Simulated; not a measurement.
IrW, first-principles data

IrW:
```
CELL_PARAMETERS angstrom
      4.48023     0.00000     0.00000
      0.00000     2.78455     0.00000
      0.00000     0.00000     4.85670
ATOMIC_POSITIONS crystal
  Ir 0.25000 0.50000 0.67668
  Ir 0.75000 0.50000 0.32332
  W  0.25000 0.00000 0.17247
  W  0.75000 0.00000 0.82753
```

Space group Pmma (No. 51); conventional cell a = 4.480 Å, b = 2.785 Å, c = 4.857 Å, α = β = γ = 90.00°.

Method: DFT-PBE with PAW potentials. The cell and atoms are relaxed at this level. Other levels are named where they apply.

Cell and energy:

- Volume per atom: 15.15 Å³
- Density: 20.61 g/cm³
- Formation energy from the elements (no fitted shifts): -0.30 eV/atom

Electronic structure:

- Electronic character = metallic (no gap)
- Density of states at the Fermi level = 0.64 states/eV per atom (mean over ±0.08 eV)

Mechanics:

- Bulk modulus (Birch–Murnaghan fit): 332 GPa
- Pressure derivative B′: 4.7

The workflow started from an entry of the Crystallography Open Database (COD). Its standing as an ambient phase is unchecked. Symmetry was held in the PBE relaxation; whether a distortion lowers the energy is not shown. The run is not spin-polarised. Axis ratios of metals converge slowly with the k-mesh, so a and c are less sure than the volume. The references are the lowest solids computed at this level, not always the standard phases. Spin–orbit coupling is left out wherever it is not named.

Potentials: the later of the program's two PAW sets.
